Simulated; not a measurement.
**Li started on a Si site and Li started on a Si site, 7.36 Å apart on the ideal sites in α-quartz SiO2, 72 atoms, charge 0**

All numbers below come from DFT, PBEsol, PAW, plane waves.

Command:

```sh
dft run in.yaml --threads 4 --pin off --max-ram 58900MiB --runs-dir r --events-out ev --progress --plain --backend cuda --devices 0, --max-vram 37GiB
```

The input less its lattice and atoms:

```yaml
crystal:
  symmetry: { detect: false }
kpoints:
  mp_grid: { grid: [1, 1, 1], shift: [0.25, 0.25, 0.25] }
hamiltonian:
  xc: pbesol
scf:
  occupations: { method: fermi_dirac, width: 0.01 }
relax:
  f_tol: 0.03
  max_steps: 80
  escape_saddle: false
  adjacent_minimum: "off"
output:
  forces: true
  eigenvalues: true
  populations: true
  write_density: true
  write_potential: true
  elf: true
  volumetric_format: npy
```

Start:

```xyz
72
Lattice="9.9016 0.0000 0.0000 -4.9508 8.5751 0.0000 0.0000 0.0000 10.8859" Properties=species:S:1:pos:R:3 pbc="T T T"
Si   -2.6144    8.5523    1.7927
Si   -2.6345    8.5020    7.2646
Si   -0.1676    4.3131    1.8284
Si   -0.1689    4.2957    7.2687
Si    2.3276    8.5587    1.8338
Si    2.3349    8.5649    7.2556
Si    4.7960    4.2967    1.7818
Si    4.8091    4.3021    7.2827
Si   -1.1605    2.0112    3.6112
Si   -1.1699    2.0383    9.0705
Si   -3.6126    6.3051    3.6272
Si   -3.6250    6.3001    9.0898
Si    3.7807    2.0566    3.6499
Si    3.7727    2.0497    9.0750
Si    1.2964    6.3437    3.6222
Si    1.3376    6.2708    9.0846
Si    1.3236    2.2791    0.0279
Si   -1.1814    6.5422    5.4502
Si    6.2544    2.2764   10.8825
Si    6.2607    2.2405    5.4446
Si    3.7924    6.5338    0.0208
Si    3.7688    6.5534    5.4724
Li    1.3032    2.2646    5.4179
Li   -1.2024    6.5562    0.0220
O     1.3659    1.1289    1.1371
O     1.3819    1.1505    6.5992
O    -1.0865    5.3903    1.1676
O    -1.1091    5.4238    6.6059
O     6.3275    1.1512    1.1569
O     6.3294    1.1312    6.5761
O     3.9215    5.4262    1.1778
O     3.8852    5.4458    6.5822
O     3.2585    0.6117    3.0069
O     3.2726    0.6404    8.4386
O     0.7786    4.9234    3.0021
O     0.7881    4.9317    8.3879
O     8.2069    0.6280    2.9622
O     8.2438    0.5838    8.4175
O     5.7063    4.9168    2.9717
O     5.7454    4.9171    8.4236
O     2.7654    2.5250    4.7783
O     2.7704    2.5208   10.2495
O     0.3175    6.8253    4.7979
O     0.2905    6.8088   10.2328
O     7.7407    2.4725    4.7954
O     7.7265    2.5280   10.2308
O     5.2382    6.7908    4.8007
O     5.2543    6.8144   10.2398
O     0.2994    1.7620    4.2805
O     0.2944    1.7740    9.7381
O    -2.1667    6.0439    4.2706
O    -2.1683    6.0656    9.7430
O     5.2421    1.7902    4.3050
O     5.2303    1.7748    9.7204
O     2.8040    6.0646    4.2474
O     2.8011    6.0744    9.7225
O    -1.0996    3.1352    2.4752
O    -1.0914    3.1653    7.8830
O    -3.5942    7.4421    2.5057
O    -3.5670    7.4001    7.8859
O     3.8404    3.1514    2.4482
O     3.8460    3.1449    7.8866
O     1.3716    7.4172    2.4750
O     1.3729    7.4183    7.9046
O     0.7777    3.6179    0.6471
O     0.7927    3.6565    6.0655
O    -1.7021    7.9483    0.6441
O    -1.6588    7.9512    6.1233
O     5.7432    3.6505    0.6711
O     5.7182    3.6415    6.1282
O     3.2456    7.9527    0.6491
O     3.2770    7.9382    6.0924
```

Steps:

| step | energy less the first (eV) | largest force component (eV/Å) |
| --- | --- | --- |
| start | 0.000 | 3.528 |
| 1 | -1.224 | 2.459 |
| 2 | -2.398 | 0.742 |
| 3 | -2.562 | 0.235 |
| 4 | -2.620 | 0.100 |
| 5 | -2.626 | 0.081 |
| 6 | -2.630 | 0.031 |
| 7 | -2.630 | 0.016 |

End:

```
Si Li O
1.0
     9.90164    0.00000    0.00000
    -4.95082    8.57507    0.00000
     0.00000    0.00000   10.88588
Si Li O
22 2 48
Direct
  0.23520 0.01572 0.17177
  0.22572 0.99989 0.66930
  0.22579 0.49962 0.16955
  0.23490 0.51575 0.67175
  0.72350 0.99012 0.16294
  0.74257 0.99775 0.66319
  0.74257 0.49772 0.16314
  0.72363 0.49011 0.66277
  0.99338 0.21954 0.33315
  0.00302 0.23736 0.83008
  0.00307 0.73735 0.33002
  0.99337 0.72002 0.83283
  0.51475 0.23657 0.33527
  0.49222 0.23517 0.83569
  0.49220 0.73513 0.33577
  0.51455 0.73640 0.83525
  0.26608 0.27476 0.00344
  0.26601 0.77480 0.50351
  0.75820 0.25687 0.99533
  0.76824 0.25892 0.49893
  0.76820 0.75906 0.99892
  0.75831 0.75695 0.49522
  0.27786 0.28382 0.50225
  0.27728 0.78315 0.00266
  0.20252 0.15038 0.11732
  0.18366 0.12764 0.61923
  0.18336 0.62713 0.11970
  0.20243 0.65066 0.61754
  0.69742 0.12398 0.10105
  0.70756 0.12781 0.60591
  0.70785 0.62801 0.10594
  0.69747 0.62389 0.60079
  0.36722 0.07685 0.28077
  0.35212 0.07338 0.78036
  0.35233 0.57320 0.28048
  0.36729 0.57670 0.78045
  0.84938 0.06383 0.27384
  0.87791 0.07409 0.76666
  0.87776 0.57399 0.26675
  0.84944 0.56406 0.77370
  0.45582 0.29658 0.44817
  0.42778 0.30024 0.94506
  0.42769 0.80006 0.44522
  0.45496 0.79577 0.94814
  0.93322 0.28858 0.44338
  0.91909 0.28324 0.93636
  0.91923 0.78353 0.43617
  0.93311 0.78897 0.94305
  0.12749 0.18622 0.38277
  0.13730 0.21380 0.89443
  0.13723 0.71371 0.39450
  0.12721 0.68657 0.88284
  0.64720 0.19764 0.38349
  0.62682 0.20422 0.88901
  0.62696 0.70435 0.38890
  0.64692 0.69753 0.88367
  0.06975 0.35046 0.22492
  0.07400 0.37590 0.72828
  0.07423 0.87572 0.22810
  0.06941 0.85093 0.72455
  0.58217 0.36298 0.22441
  0.56110 0.35947 0.72353
  0.56088 0.85947 0.22363
  0.58226 0.86325 0.72470
  0.29538 0.43835 0.06096
  0.30888 0.46834 0.56066
  0.30955 0.96844 0.06082
  0.29538 0.93850 0.56086
  0.79475 0.42142 0.05516
  0.78773 0.41771 0.55852
  0.78739 0.91773 0.05851
  0.79463 0.92132 0.55525
```

Self-consistency was reached.

Time: 20 s of wall time on one NVIDIA H100 with 4 processor threads, on a host shared with other runs; peak host memory 1.4 GiB.

(1) How much energy did the relaxation gain, and which atom moved most?

The run had no spin, and a state with a moment may lie lower. The one k point has no symmetry partners, which can distort the end along one axis.

Results:

(1) 2.63 eV in 7 steps, from a start with small random displacements; atom 66 (O) moved 0.37 Å, the median atom 0.11 Å (drift of the whole cell removed).
